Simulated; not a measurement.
Here is the system:

Starting cell, ZrN (rock salt):

```
CELL_PARAMETERS angstrom
      0.00000     2.29325     2.29325
      2.29325     0.00000     2.29325
      2.29325     2.29325     0.00000
ATOMIC_POSITIONS crystal
  N  0.00000 0.00000 0.00000
  Zr 0.50000 0.50000 0.50000
```

In each cell atom 1 (N, nearest neighbour Zr at 2.293 Å; its periodic images, 3.2 Å or more away, move with it) moves by s·(1.000, 0.000, 0.000) (along Cartesian x), the rest being held.

Calculation: r2SCAN (plane waves to 500 eV, PAW, scalar-relativistic). k mesh 14×14×14 (Γ-centred), Fermi-Dirac smearing 0.05 eV. The energy includes the smearing's −TS. Left out: 4 of 11 points, with atoms too close for the PAW data. With partly filled bands, energies and forces of such displacements shift with the k mesh and the smearing. The PAW data are the program's earlier set. ZrN is run without spin polarisation. ZrN was relaxed with its symmetry unable to fall. The zero of ΔE is the undisplaced structure.

The scan covers s from -0.414 to 0.414 Å in 7 points.

Problem. Is the energy the same for equal positive and negative displacements?

Solution. Even: the same for both signs. With its periodic images moving along, the atom's site symmetry in this cell is m-3m.

Problem. What force acts on the atom along the line at s = -0.414 Å?

Solution. 5.29 eV/Å.

Problem. What is the force constant k = d²E/ds² of this move at s = 0?

Solution. 10.3 eV/Å².

Problem. With two atoms in the cell this is the zone-centre optical mode. What wavenumber follows?

Solution. 481 cm⁻¹.

(For displaced atoms, the force is minus the slope of the energy, and its curvature is a force constant, which sets phonon frequencies.)
